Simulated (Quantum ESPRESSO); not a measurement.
## Si(CN$_{2}$)$_{2}$ (changed cell): field gradients at the nuclei

```
C2N4Si
1.0
    6.68438     0.00000     0.00000
    0.00000     6.68438     0.00000
    0.00000     0.00000     6.68438
Si C N
2 4 8
Direct
  0.50000   0.50000   0.50000
  0.00000   0.00000   0.00000
  0.75000   0.25000   0.25000
  0.25000   0.25000   0.75000
  0.25000   0.75000   0.25000
  0.75000   0.75000   0.75000
  0.14899   0.85101   0.14899
  0.64899   0.64899   0.64899
  0.85101   0.14899   0.14899
  0.35101   0.35101   0.64899
  0.14899   0.14899   0.85101
  0.64899   0.35101   0.35101
  0.85101   0.85101   0.85101
  0.35101   0.64899   0.35101
```
The cell was made here from a computed Materials Project entry: N7 and its equivalents moved by 0.04 Å along (0.58, -0.58, 0.58), space group kept. The parent is Si(CN2)2 in Pn-3m; whether this form has been observed was not checked. Stability against distortions was not tested.

Principal values are ordered |Vxx| ≤ |Vyy| ≤ |Vzz|, η = (Vxx − Vyy)/Vzz, and C_Q = eQVzz/h is given by its size. Cores are frozen. Against all-electron runs on small test molecules, this scheme's |Vzz| missed by +9 % on C, under 1 % on N.

Quadrupole moments taken as inputs (sizes, barn, from the tables of PySCF and pymatgen): ¹⁴N 0.0204.

Task: What do the calculations give at each independent site (field gradients by a PBE PAW density (pw.x of a modified build of Quantum ESPRESSO, JTH datasets) with the all-electron reconstruction of Petrilli and co-workers, 25 Ha, k-mesh 4×4×4 through Γ)?

Result: 
| site | site symmetry | Vzz (a.u.) | η_Q | ∣C_Q∣ (MHz) |
|---|---|---|---|---|
| Si (atoms 1, 2) | -43m | 0 | – | – |
| C (atoms 3, 4, 5, 6) | -3m | -0.498 | 0.00 | – |
| N (atoms 7, 8, 9, 10, 11, 12, …) | 3m | 0.322 | 0.00 | 1.54 (¹⁴N) |
